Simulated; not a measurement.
# Settings compared: GdBRh$_{3}$

The command:

```bash
dft run input.yaml --threads 1 --pin off --max-ram 2560MiB --backend cpu --events-out ev --progress --plain --runs-dir out
```

input.yaml:

```yaml
crystal:
  lattice:
    - [4.180009, 0.005474, 0.009862]
    - [0.005474, 4.238726, -0.002002]
    - [0.009862, -0.002002, 4.225139]
  atoms:
    - { symbol: Rh, position: [0.996786, 0.467555, 0.484342] }
    - { symbol: Rh, position: [0.49428, 0.004744, 0.510893] }
    - { symbol: Rh, position: [0.465164, 0.495521, 0.020322] }
    - { symbol: B, position: [0.500224, 0.459335, 0.525365] }
    - { symbol: Gd, position: [0.001001, 0.993028, 0.986882], spin: -7.0 }
kpoints:
  mp_grid: { grid: [4, 4, 4], shift: [0.0, 0.0, 0.5] }
magnetization:
  spin_polarized: true
scf:
  occupations: { method: fermi_dirac, width: 0.0721 }
hamiltonian:
  pseudopotentials: { kind: paw }
  xc: pbe
  hubbard:
    projectors: all-electron-ortho-atomic
    sites: [{ species: Gd, l: f, u_eff: 7.39 }]
basis:
  ecutwfc: 420
output:
  forces: true
  stress: true
  eigenvalues: true
```

Origin of the cell: a strained cell with displaced atoms, so it need not be a known compound.

Output of this run (shortened):

```
Rh: projections on atomic orbitals take those of the free atom [Ar 3d10] 4s2 4p6 4d8 5s1, of charge +0.00 (hamiltonian.pseudopotentials.projection_atoms); the dataset's partial waves leave at […]
B: projections on atomic orbitals take those of the free atom [He] 2s2 2p1, of charge +0.00 (hamiltonian.pseudopotentials.projection_atoms); the dataset's partial waves leave at most 3.0e-9 o […]
Gd: projections on atomic orbitals take those of the free atom [Kr 4d10] 4f7 5s2 5p6 5d1 6s2, of charge +0.00 (hamiltonian.pseudopotentials.projection_atoms); the dataset's partial waves leav […]
Pseudopotentials: kind: paw
Pseudopotential: Rh, paw, valence charge 17, recommended cutoff 420 eV (normal), Rh.paw
Pseudopotential: B, paw, valence charge 3, recommended cutoff 420 eV (normal), B.paw
Pseudopotential: Gd, paw, valence charge 18, recommended cutoff 420 eV (normal), Gd.paw
Functional definition: PBE
  exchange = pbe_x(kappa = kappa, mu = beta*pi^2/3)
  correlation = pbe_c(beta = beta)
Crystal: 5 atoms, lattice volume = 74.860 Å³
Basis set: ecut = 420 eV, 1421 PW (Γ), exchange–correlation on 60×60×60 points (8 copies of the dense FFT grid, shifted against one another)
[… 12 lines left out …]
Initial density: superposition of atomic densities (chi_scale 0.1, normalization cell, long waves kept (reshape's long-wave potential 0.00 eV rms))
Starting moments: Σ|m| = 7 μB on 1 of 5 sites
Functional: x = pbe(κ = 0.804, μ = 0.219515), c = pbe(β = 0.066725)
SCF iter   1: F=—  HF=-28707.071624 eV  Δρ=1.09e-1  dr2=4.59e1  dr2_m=2.40e-1  M=-7.009 μB ∫|m|=7.300 μB
SCF iter   2: F=—  HF=-28700.150925 eV  Δρ=4.38e-2  dr2=5.62e0  dr2_m=1.92e-1  M=-6.996 μB ∫|m|=7.252 μB  defer=18
SCF iter   3: F=—  HF=-28699.529177 eV  Δρ=1.90e-2  dr2=1.76e-1  dr2_m=9.39e-2  M=-7.056 μB ∫|m|=7.292 μB  defer=60
SCF iter   4: F=—  HF=-28699.962591 eV  Δρ=7.52e-3  dr2=8.04e-2  dr2_m=4.13e-3  M=-7.046 μB ∫|m|=7.353 μB  defer=94
SCF iter   5: F=—  HF=-28699.987145 eV  Δρ=2.04e-3  dr2=1.42e-2  dr2_m=4.99e-4  M=-7.023 μB ∫|m|=7.393 μB  defer=99
[… 4 lines left out …]
SCF iter  10: F=—  HF=-28699.984627 eV  Δρ=1.64e-4  dr2=7.17e-6  dr2_m=1.46e-5  M=-6.948 μB ∫|m|=7.481 μB  defer=99
SCF iter  11: F=—  HF=-28699.984648 eV  Δρ=7.40e-5  dr2=1.57e-6  dr2_m=3.11e-6  M=-6.938 μB ∫|m|=7.494 μB  defer=99
SCF iter  12: F=—  HF=-28699.984652 eV  Δρ=2.22e-5  dr2=6.20e-7  dr2_m=1.00e-7  M=-6.932 μB ∫|m|=7.504 μB  defer=99
SCF iter  13: F=—  HF=-28699.984652 eV  Δρ=1.03e-5  dr2=2.38e-7  dr2_m=4.34e-9  M=-6.931 μB ∫|m|=7.506 μB  defer=99
SCF iter  14: F=-28699.984652 eV  HF=-28699.984652 eV  Δρ=2.98e-6  dr2=2.44e-8  dr2_m=7.03e-10  M=-6.930 μB ∫|m|=7.506 μB
SCF 1 converged in 14 iterations: F = -28699.984652 eV  dr2 = 2.44e-8
SCF converged after 14 iterations
Magnetization: -6.9304 μB (32.5348 up, 39.4652 down)
Absolute magnetization: 7.5058 μB (∫|ρ↑−ρ↓|, with the PAW one-centre terms)
Spin contamination: 0.2478 ħ² per cell (⟨S²⟩ above its minimum at these occupations)
Per-site moments (μB) at R_I (Å): [(0.082059, 0.859006), (0.077382, 0.795312), (0.088712, 0.866722), (-0.001645, 0.795312), (-7.037294, 1.182176)]
Free energy (F): -28699.984652 eV
Harris-Foulkes:  -28699.984652 eV  (|F-HF|=1.97e-8)
Internal energy: -28699.914731 eV  (E = F + TS)
E sigma→0 (E₀):  -28699.949691 eV
Entropy (-TS):   -0.069921 eV (-13.984 meV/atom)
Fermi energy:    18.256522 eV
--- Per-component energies (eV) ---
  E_band       = -340.564454
  E_kinetic    = 2181.681172
  E_local      = -7147.712050  (includes V_loc(G=0)·N_el)
  E_nonlocal   = 1364.858177
  E_hartree    = 2670.015090
  E_xc         = -934.831459
  E_vxc        = -1131.610166  (∫ρ·V_xc dr)
  E_hubbard    = 0.118258  (on-site DFT+U / exact-exchange correction)
  E_vhub       = -25.729266  (the Hubbard potential's part of the band-sum identity)
  E_paw        = -17289.623785  (= ΣΔE_a)
  E_vpaw       = -922.084418  (= ΣTr[D̂ρ^β])
  E_aug_tail   = 0.002633  (compensation charges beyond the density's cutoff)
  E_ewald      = -9544.422767
  E_smearing   = -0.069921  (= −TS)
[… 4 lines left out …]
  atom   2  Rh    -0.043068    -2.502708    -0.500347
  atom   3  Rh     0.964576     0.021050    -0.374793
  atom   4  B     -0.021756     1.903361    -0.006771
  atom   5  Gd    -0.611671    -0.326456     0.414035
  max |Σ_I F_I| component: 5.47e-5 eV/Å
--- Stress (GPa, compression-positive) ---
        4.759690      -0.050644      -1.369388
       -0.050645       4.810814       0.129609
       -1.369387       0.129610       1.939636
  P = ⅓ Tr σ = 3.8367 GPa (38.367 kbar)
Occupation matrices written to <dir>
```

The same input was run again with these changes:

1. `scf.initial_density.chi_scale` default → 0.3; `scf.algorithm` default → direct_min; `hamiltonian.pseudopotentials` { kind: paw } → { kind: paw, source: jth }
2. `scf.mixing.algorithm` default → anderson; `scf.mixing.beta` default → 0.5; `scf.mixing.ndim` default → 4; `hamiltonian.xc` pbe → pbesol
3. `kpoints.mp_grid.shift` [0.0, 0.0, 0.5] → [0.5, 0.5, 0.5]
4. `scf.occupations.width` 0.0721 → 0.05; `kpoints.mp_grid.grid` [4, 4, 4] → [6, 6, 6]

```tsv
run	end	SCF iterations	P (GPa)	max force component (eV/Å)	moment (μB)	ΔE(σ→0) (meV/atom)
base	converged	14	3.84	2.503	6.93	0
1	input refused	0	–	–	–	–
2	converged	15	-3.22	2.416	6.95	–
3	converged	14	3.55	2.520	6.87	-8.08
4	converged	14	3.71	2.509	6.83	-3.31
```

Energies are compared only where functional, datasets, charge and starting cell are the same.

Caveats of the base run: no spin-orbit coupling, though heavy elements are present; one start, so the magnetic state may not be the lowest; the k mesh is coarse if the cell is a metal.

Time of the base run: 51 s on 1 thread of Arm Neoverse V1, on a shared host, peak memory 0.54 GiB, from the program's own first density.
